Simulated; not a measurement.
AlCo (rock salt, Fm-3m) at seven volumes, DFT-PBEsol with PAW potentials, scaled uniformly. One row is withheld.

```
V (Å³/atom)  P (GPa)
-----------  -------
12.051         15.11
12.448          9.28
12.846          4.29
13.243          0.01
13.640             ?
14.038         -6.79
14.435         -9.48
```

### Question
Fit the shown pressures and predict the withheld one.

### Answer
P = (3/2)B₀(x^(7/2) − x^(5/2))[1 + (3/4)(B′ − 4)(x − 1)] with x = (V₀/V)^(2/3). Least squares on the six rows gives V₀ = 13.245 Å³/atom, B₀ = 132 GPa, B′ = 4.13. At V = 13.640, x = 0.9806 and P = -3.65 GPa. The run itself gave -3.65 GPa.

The start of the workflow was typed in or built on a structure type; neither database checked (COD, Materials Project) lists it. Its standing as an ambient phase is unchecked. The cell was relaxed with PBEsol under the symmetry of its start. At this level the phase is mechanically unstable. The workflow began spin-polarised and lost its moments. Its formation energy is positive at this level, so the cell may be metastable or incomplete.

Potentials: the earlier of the program's two PAW sets. The files were generated under PBE; for other functionals the program regenerates the frozen cores, and for LDA and PBEsol the local potential too.
